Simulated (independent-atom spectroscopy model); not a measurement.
**Electron-excited X-ray lines of La₄CdIr**

Material: La₄CdIr, density 7.824 g/cm³ (from a DFT-relaxed cell). Calculated thin-foil intensities (RBEB ionisation, xraylib yields and rates) for an ideal detector. Only a fixed set of main lines is modelled (Kα, Kβ; from Sc Lℓ, Lη, Lα, Lβ1-4,6,15, Lγ1-3; from Gd Mα and Mβ, which are rough), and Siegbahn partners within 80 eV are merged at their weighted mean. Lines under 0.5 % are left out.

Input settings:

```yaml
task: "edx"
elements: ["La", "Cd", "Ir"]
counts: [4, 1, 1]
density: 7.824   # g/cm^3
beam_energy: 100.0   # keV
range_end: 20   # keV
```

Conditions: 100 keV beam, spectrum up to 20 keV.

| energy (keV) | assignment | relative intensity |
| --- | --- | --- |
| 1.979 | Ir Mα1,2 | 45.5 |
| 2.052 | Ir Mβ | 17.6 |
| 2.767 | Cd Lℓ | 1.1 |
| 3.133 | Cd Lα1,2 | 28.4 |
| 3.317 | Cd Lβ1 | 10.9 |
| 3.389 | Cd Lβ3,4 | 2.8 |
| 3.528 | Cd Lβ2,15 | 2.9 |
| 3.718 | Cd Lγ1 | 1.1 |
| 3.951 | Cd Lγ2,3 | 0.51 |
| 4.121 | La Lℓ | 3.9 |
| 4.529 | La Lη | 1.2 |
| 4.649 | La Lα1,2 | 100.0 |
| 5.042 | La Lβ1 | 44.0 |
| 5.062 | La Lβ4 | 6.7 |
| 5.143 | La Lβ3 | 10.3 |
| 5.212 | La Lβ6 | 0.89 |
| 5.384 | La Lβ2,15 | 16.3 |
| 5.792 | La Lγ1 | 7.4 |
| 6.069 | La Lγ2,3 | 4.0 |
| 8.041 | Ir Lℓ | 1.2 |
| 9.167 | Ir Lα1,2 | 24.5 |
| 10.510 | Ir Lβ4 | 1.5 |
| 10.708 | Ir Lβ1 | 9.0 |
| 10.868 | Ir Lβ3 | 1.8 |
| 10.919 | Ir Lβ2,15 | 4.5 |
| 12.513 | Ir Lγ1 | 1.7 |

Problem. How do the shares of the listed intensity compare with the atomic fractions?

Solution. La: 55.7 % of the intensity, 66.7 % of the atoms; Ir: 30.7 % of the intensity, 16.7 % of the atoms; Cd: 13.6 % of the intensity, 16.7 % of the atoms. Ionisation cross sections and fluorescence yields differ from line to line.
